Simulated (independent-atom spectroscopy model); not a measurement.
**Angle-resolved photoemission from 14 nm In₂O₃ on GaAs**

Simulated: angle-resolved photoelectron peak ratio of a uniform film on a substrate, with effective attenuation lengths from TPP-2M inelastic mean free paths (nominal band gaps) corrected for elastic scattering by the single-scattering albedo, Dirac-Hartree-Slater cross sections, magic-angle geometry in the dipole approximation. Angles are from the surface normal. Film In₂O₃ (6.79 g/cm³) on GaAs (5.32 g/cm³), photon energy 9251.7 eV, peaks In 2p3/2 (film) and As 2s (substrate).

Attenuation lengths: 6.65 nm for the film peak in the film, 8.96 nm for the substrate peak in the film and 11.0 nm in the substrate.

The ratio is R = R∞·[1 − exp(−d/(L_f cos θ))]/exp(−d/(L_s cos θ)), with L_f and L_s the first two lengths and R∞ = 3.364 the ratio of the bulk signals, which holds the third.

| emission angle (°) | film/substrate ratio |
| --- | --- |
| 0 | 14.1 |
| 10 | 14.5 |
| 20 | 15.9 |
| 30 | 18.7 |
| 40 | 24.2 |
| 45 | 29.1 |
| 50 | 36.8 |
| 55 | 50.0 |
